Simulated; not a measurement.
A short materials screen. A cold calorimeter or bolometer resolves small energies when its absorber holds little heat, and in an insulator that falls as (T/Θ)³.

The yardstick is sapphire. A cube of 5 mm edge at 2 K; all rows have a gap at this level.

Methods, by column: Debye temperature: r²SCAN, elastic tensor, Hill average; volume per atom, density: r²SCAN, relaxed cell.

Runs started from generated or typed cells: GaAs; AlAs; BP; GaP; BAs; InP. No claim is made that these are known or stable phases: InGaP2 (R3m, hR4). Run without spin polarisation: BiVO4. Its tetragonal scheelite cell (I4₁/a) is the high-temperature phase; the real crystal is monoclinic at 2 K. Spin–orbit coupling is left out unless named.

Definitions used: C per volume = 1944 J/(K·mol)(T/Θ)³/(0.6022 V) = 3228 (T/Θ)³/V; thermodynamic noise = √(k_B T² C_total); relative noise = noise/noise_ref.

```csv
crystal,Debye temperature (K),V (Å³/atom),density (g/cm³),C (J/K per cm³),noise (eV),noise (relative)
GaAs (zinc blende),350,22.74,5.28,2.649e-5,84410,3.1
"InGaP2 (R3m, hR4)",361,22.98,4.45,2.389e-5,80160,3.0
BiVO4 (I4₁/a),370,12.70,7.06,___,___,___
AlAs (zinc blende),406,22.88,3.70,1.687e-5,67360,2.5
ZnSnP2 (chalcopyrite),363,22.60,4.52,2.389e-5,80160,3.0
BP (zinc blende),1100,11.67,2.97,1.663e-6,21150,0.78
GaP (zinc blende),453,20.25,4.13,1.372e-5,60750,2.3
BAs (zinc blende),701,13.69,5.20,___,___,___
InP (zinc blende),304,25.76,4.70,3.568e-5,98000,3.6
"sapphire (α-Al2O3), reference",1040,8.50,3.99,2.701e-6,27000,1.00
```

Some entries are withheld; supply them.


- BiVO4: C = 3228 × (2/370)³/12.70 = 4.014e-5 J/K per cm³; noise: 2 × √(1.3806×10⁻²³ × 4.014e-5 × 0.125)/1.602×10⁻¹⁹ = 103900 eV; relative noise: 103900/27000 = 3.8.
- BAs: C = 3228 × (2/701)³/13.69 = 5.476e-6 J/K per cm³; noise: 2 × √(1.3806×10⁻²³ × 5.476e-6 × 0.125)/1.602×10⁻¹⁹ = 38380 eV; relative noise: 38380/27000 = 1.42.

In order of relative noise, lowest first: BP (0.78 ± 0.047), sapphire (1.00 ± 0.060), BAs (1.42 ± 0.086), GaP (2.3 ± 0.14), AlAs (2.5 ± 0.15), InGaP2 (R3m, hR4) (3.0 ± 0.18) ≈ ZnSnP2 (3.0 ± 0.18) ≈ GaAs (3.1 ± 0.19), InP (3.6 ± 0.22) ≈ BiVO4 (3.8 ± 0.23). The ± follows from allowances picked for this note (Debye temperature 4 %, volume per atom 1 %), carried to first order and added in quadrature, each row's own inputs moving alone; ≈ joins neighbours closer than their two ± added in quadrature. Close to the edge of that rule: GaP and AlAs, which the noise in eV sets apart though the rounded ratios would join them. 1 of the 9 others clearly beat the reference on this figure.

Θ comes from averaged elastic constants. Free carriers, two-level defects, nuclear spins and metal films add heat capacity that the Debye law lacks. Where several phases of a formula are at hand, those over 0.1 eV/atom above the lowest were not drawn (by r²SCAN where it compared them, else by the largest value; a layered or molecular lowest phase counts only with a dispersion term); other phases could lie lower still. The rows are a sample and no shortlist: familiar crystals first, some related and some not, whatever their agreement with measurement; tables with many equal figures were not kept. Limits of the draw: gap over 1 eV but for Si, Ge and GaAs, no magnets; for moduli and speeds, an anisotropy index under 2.5, no layered crystals; no unfamiliar magnets, and cubic perovskites only if shown or known to be stable. As a rule kept out of such tables: 4f compounds, open-shell compounds run without a Hubbard term, cells found unstable in the tests at hand, cells close to a higher symmetry, and runs set to a pressure or over 12 % in volume from the crystal's fullest run.
